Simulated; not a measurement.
Given:

Te2W:
```xyz
6
Lattice="-2.6058 2.6058 7.0771 2.6058 -2.6058 7.0771 2.6058 2.6058 -7.0771" Properties=species:S:1:pos:R:3 pbc="T T T"
W      0.0000     0.0000     7.0771
W      2.6058     0.0000     3.5386
Te     0.0000     0.0000     4.3278
Te     2.6058     0.0000     0.7893
Te     2.6058     0.0000     6.2878
Te     0.0000     0.0000     9.8264
```

This is the PBE-relaxed structure.

Task: All from plane-wave PAW PBE, unless another level is named. Predict the electronic character.

Result: metallic (no gap).

Task: And the density of states at the Fermi level?

Result: 0.83 states/eV per atom (mean over ±0.08 eV).

Task: And the formation energy from the elements (no fitted shifts)?

Result: 0.48 eV/atom.

Space group I4_1/amd. A made-up cell: these elements were put on the sites of a structure type; neither database checked (COD, Materials Project) lists it. COD files the formula under space group No. 31. Whether it is the stable phase at ambient conditions was not checked. The cell was relaxed with PBE under the symmetry of its start; its stability against distortions is not shown here. The run is not spin-polarised. The references are the lowest solids computed at this level, not always the standard phases. Scalar-relativistic: spin–orbit coupling is off unless named, which matters more the heavier the elements.

Potentials: the later of the program's two PAW sets.
